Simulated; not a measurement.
CaGaN:
```
CELL_PARAMETERS angstrom
      3.59031     0.00000     0.00000
      0.00000     3.59031     0.00000
      0.00000     0.00000     7.56350
ATOMIC_POSITIONS crystal
  Ca 0.50000 0.00000 0.64850
  Ca 0.00000 0.50000 0.35150
  Ga 0.00000 0.50000 0.91673
  Ga 0.50000 0.00000 0.08327
  N  0.00000 0.50000 0.67050
  N  0.50000 0.00000 0.32950
```

Relaxed with PBE. Special points in fractions of this cell's reciprocal vectors: Γ (0.000, 0.000, 0.000); X (0.000, 0.500, 0.000); M (0.500, 0.500, 0.000); Z (0.000, 0.000, 0.500); R (0.000, 0.500, 0.500); A (0.500, 0.500, 0.500).

Q: List the band energies nearest the Fermi level at these points for the unnamed program at the PBE level (PAW).

A: In eV from the Fermi level; about four levels below and three above (degenerate sets whole), none deeper than 8.9 eV; points with the same levels are listed once.

```tsv
k	below	above
Γ	-1.13 -1.13 -0.81 -0.81	2.07 2.13 2.13
X	-1.82 -1.82 -1.73 -1.73	3.51 3.51 4.67 4.67
M	-1.43 -1.43 -0.92 -0.92	3.62 3.62 4.28 4.28
Z	-1.11 -1.11 -0.90 -0.90	1.11 2.15 2.65 2.65
R	-2.23 -2.23 -1.74 -1.74	3.03 3.03 5.06 5.06
A	-0.90 -0.90 -0.13 -0.13	1.83 1.83 4.80 4.80
```

Space group P4/nmm. The first step of the workflow began from a Materials Project structure, measured or hypothetical; the Crystallography Open Database files this formula in space group No. 129, but the cells were not matched. Whether it is the stable phase at ambient conditions was not checked. Symmetry was held in the PBE relaxation; of distortions, only those at the zone centre were tested. Scalar-relativistic: spin–orbit coupling is off unless named, which matters more the heavier the elements.

Potentials: the later of the program's two PAW sets.
